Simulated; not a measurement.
Ta$_{2}$O$_{5}$:
```cif
data_O5Ta2
_chemical_formula_sum 'Ta2 O5'
_space_group_name_H-M_alt 'Pmmm'
_space_group_IT_number 47
_space_group_name_Hall '-P 2 2'
_cell_length_a 3.66538
_cell_length_b 3.85670
_cell_length_c 6.45478
_cell_angle_alpha 90.000
_cell_angle_beta 90.000
_cell_angle_gamma 90.000
loop_
_atom_site_label
_atom_site_type_symbol
_atom_site_symmetry_multiplicity
_atom_site_Wyckoff_symbol
_atom_site_fract_x
_atom_site_fract_y
_atom_site_fract_z
_atom_site_occupancy
Ta1 Ta 1 d 0.50000 0.00000 0.50000 1
Ta2 Ta 1 a 0.00000 0.00000 0.00000 1
O1 O 1 h 0.50000 0.50000 0.50000 1
O2 O 2 q 0.00000 0.00000 0.32034 1
O3 O 1 e 0.00000 0.50000 0.00000 1
O4 O 1 b 0.50000 0.00000 0.00000 1
```

Relaxed with r²SCAN. Plane-wave PAW r²SCAN gives a gap of 0.65 eV.

Task: What gap does HSE06 give on the same cell (PAW)?

Result: 1.57 eV, 0.92 eV more. The hybrid was solved on a coarser mesh and at special points; the gap given is the minimum over both.

```
k  v1 r²SCAN  c1 r²SCAN  v1 HSE06  c1 HSE06
-  ---------  ---------  --------  --------
Γ      -0.75       0.83     -0.78      1.87
X      -1.29       0.65     -1.24      1.57
Z      -0.76       1.28     -0.78      2.20
U      -1.16       0.69         …         …
Y      -0.91       1.10     -0.92      2.15
S       0.00       0.94         …         …
T      -1.56       1.70         …         …
R       0.00       1.28         …         …
```

Task: Top valence (v1) and lowest conduction level (c1) in eV from each method's valence maximum (which need not be a listed point): supply the withheld HSE06 values.

Result: 
- T, v1 HSE06: -1.60
- T, c1 HSE06: 2.79
- U, v1 HSE06: -1.21
- U, c1 HSE06: 1.62
- R, v1 HSE06: 0.00
- R, c1 HSE06: 2.43
- S, v1 HSE06: 0.00
- S, c1 HSE06: 2.04

Cost on shared cores: the r²SCAN run (SCF on a 8×7×5 mesh, then bands and DOS) roughly 2.3 core-minutes, the HSE06 run (SCF on 5×4×3, then a few points) around 4 core-minutes (rough); the tasks are unlike.

The workflow started from a Materials Project entry (that database holds measured and hypothetical structures alike); the Crystallography Open Database copy checked does not list it. COD files the formula under space group No. 49. Its standing as an ambient phase is unchecked. The cell was relaxed with r²SCAN under the symmetry of its start. At this level the phase is dynamically unstable (imaginary phonons). The run is not spin-polarised. Scalar-relativistic: spin–orbit coupling is off unless named, which matters more the heavier the elements.

Potentials: the earlier of the program's two PAW sets. The files were generated under PBE; for other functionals the program regenerates the frozen cores, and for LDA and PBEsol the local potential too.
